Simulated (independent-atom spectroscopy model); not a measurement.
## Yb₂MgS₄: X-ray fluorescence

Material: Yb₂MgS₄, density 5.036 g/cm³ (from a cell in the Crystallography Open Database). Simulated primary fluorescence of a thick homogeneous sample (Sherman equation, xraylib cascade cross sections); no secondary enhancement or detector response. Only a fixed set of main lines is modelled (Kα, Kβ; from Sc Lℓ, Lη, Lα, Lβ1-4,6,15, Lγ1-3; from Gd Mα and Mβ, which are rough), and Siegbahn partners within 80 eV are merged at their weighted mean. Lines under 1 keV or 0.3 % are left out.

Conditions: 17.479 keV photons, incidence 90°, take-off 30° from the surface.

```
energy (keV)  assignment  relative intensity  depth (μm)
       1.522    Yb Mα1,2                 2.3        0.74
       2.307     S Kα1,2                0.34        0.46
       6.545       Yb Lℓ                 3.4         4.1
       7.411    Yb Lα1,2               100.0         5.4
       7.580       Yb Lη                 1.7         5.7
       8.313      Yb Lβ4                14.3         6.9
       8.402      Yb Lβ1                78.9         7.1
       8.456      Yb Lβ6                 1.4         7.2
       8.537      Yb Lβ3                20.0         7.3
       8.757   Yb Lβ2,15                24.2         7.7
       9.780      Yb Lγ1                 9.9         5.0
      10.121    Yb Lγ2,3                 4.9         4.1
```

The depth is the 1/e sampling depth of each line in this geometry.

No peak is listed for Mg: its lines are not excited, lie outside the range or fall under the cut.
